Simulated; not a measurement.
Mg₂BeN₂:
```yaml
crystal:
  lattice:
    - [-1.55759, 1.55759, 5.48448]
    - [1.55759, -1.55759, 5.48448]
    - [1.55759, 1.55759, -5.48448]
  atoms:
    - { symbol: Mg, position: [0.66462, 0.66462, 0.00000] }
    - { symbol: Mg, position: [0.33538, 0.33538, 0.00000] }
    - { symbol: Be, position: [0.00000, 0.00000, 0.00000] }
    - { symbol: N, position: [0.86097, 0.86097, 0.00000] }
    - { symbol: N, position: [0.13903, 0.13903, 0.00000] }
```

Relaxed with r²SCAN. Special points in fractions of this cell's reciprocal vectors: Γ (0.000, 0.000, 0.000); X (0.000, 0.000, 0.500); P (0.250, 0.250, 0.250); N (0.000, 0.500, 0.000); M (0.500, 0.500, -0.500); S (0.270, 0.730, -0.270); S0 (-0.270, 0.270, 0.270); R (-0.040, 0.040, 0.500); G (0.500, 0.500, -0.040).

Q: List the band energies nearest the valence-band maximum at these points for r²SCAN (plane waves, PAW).

A: In eV from the valence-band maximum; about four levels below and three above (degenerate sets whole), none deeper than 8.9 eV; points with the same levels are listed once.

```tsv
k	below	above
Γ	-0.77 -0.77 -0.64 -0.64	1.49 7.30 8.62
X	-3.56 -2.57 -2.53 -2.27	3.57 3.78 5.86
P	-2.74 -2.74 -2.57 -2.54	3.58 4.64 4.64
N	-2.84 -2.64 -0.71 -0.14	2.70 5.84 8.86
M	-1.26 -1.26 -0.01 -0.01	3.06 6.29 7.80
S	-3.02 -2.36 -0.75 -0.10	2.42 6.39 8.21
R	-3.58 -2.52 -2.51 -2.24	3.64 3.83 5.86
```

Space group I4/mmm. The start of the workflow was typed in or built on a structure type; neither database checked (COD, Materials Project) lists it. Its standing as an ambient phase is unchecked. Symmetry was held in the r²SCAN relaxation; whether a distortion lowers the energy is not shown.

Potentials: the earlier of the program's two PAW sets. The files were generated under PBE; for other functionals the program regenerates the frozen cores, and for LDA and PBEsol the local potential too.
